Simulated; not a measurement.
CsGeBr₃:
```
CELL_PARAMETERS angstrom
      5.59967     0.00000     0.00000
      0.00000     5.59967     0.00000
      0.00000     0.00000     5.59967
ATOMIC_POSITIONS crystal
  Cs 0.00000 0.00000 0.00000
  Ge 0.50000 0.50000 0.50000
  Br 0.50000 0.50000 0.00000
  Br 0.00000 0.50000 0.50000
  Br 0.50000 0.00000 0.50000
```

Relaxed with PBE. Special points in fractions of this cell's reciprocal vectors: Γ (0.000, 0.000, 0.000); X (0.000, 0.500, 0.000); M (0.500, 0.500, 0.000); R (0.500, 0.500, 0.500).

Task: List the band energies nearest the valence-band maximum at these points for PBE in a plane-wave PAW code.

Result: In eV from the valence-band maximum; about four levels below and three above (degenerate sets whole), none deeper than 8.9 eV; points with the same levels are listed once.

```tsv
k	below	above
Γ	-2.31 -2.31 -2.31 -2.09 -2.09 -2.09	3.27 4.04 4.04
X	-2.50 -2.28 -2.28 -1.63	1.64 4.82 4.94 4.94
M	-2.65 -2.65 -2.62 -1.72 -0.81	1.25 1.25 4.61
R	-1.70 -1.70 -1.70 0.00	0.74 0.74 0.74
```

Space group Pm-3m (cubic perovskite). The workflow started from a Materials Project entry (that database holds measured and hypothetical structures alike); the Crystallography Open Database copy checked does not list it. Whether it is the stable phase at ambient conditions was not checked. The PBE relaxation kept the symmetry of its start; whether a distortion lowers the energy is not shown. Scalar-relativistic: spin–orbit coupling is off unless named, which matters more the heavier the elements.

Potentials: the later of the program's two PAW sets.
